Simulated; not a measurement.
ScGe2N4:
```yaml
crystal:
  lattice:
    - [3.09307, 0.00000, 0.00000]
    - [-1.54653, 2.67868, 0.00000]
    - [0.00000, 0.00000, 41.00000]
  atoms:
    - { symbol: N, position: [0.33333, 0.66667, 0.41125] }
    - { symbol: Ge, position: [0.66667, 0.33333, 0.42519] }
    - { symbol: N, position: [0.66667, 0.33333, 0.47033] }
    - { symbol: Sc, position: [0.00000, 0.00000, 0.50000] }
    - { symbol: N, position: [0.33333, 0.66667, 0.52967] }
    - { symbol: Ge, position: [0.33333, 0.66667, 0.57481] }
    - { symbol: N, position: [0.66667, 0.33333, 0.58875] }
```
The run is spin-polarised, in the one order tried: ferromagnetic.
Free-standing layer in the xy plane with vacuum along z and no interaction between images.

Relaxed with r²SCAN+D4.

Problem. All from r²SCAN+D4 (plane waves, PAW), unless another level is named. Give the Bader charges.

Solution. N -1.54 to -1.50, Ge +2.09, Sc +1.90 e.

Problem. And the net moment?

Solution. 0.07 μB per atom.

Space group P-3m1 (MA2Z4 (octahedral core, outer Z over the far inner Z)-type). The layer was typed in or built on a layer type; whether it exists free-standing was not checked. The cell was relaxed with r²SCAN+D4 under the symmetry of its start; its stability against distortions is not shown here. Spin order of the final state: ferromagnetic, the only order run, not a proven ground state. The moment sits almost wholly on the two inner N atoms, not on Sc; an antiparallel order of these two was not tried. Other orbital occupations within this spin state were not tried. No Hubbard U is applied.

Potentials: the later of the program's two PAW sets.
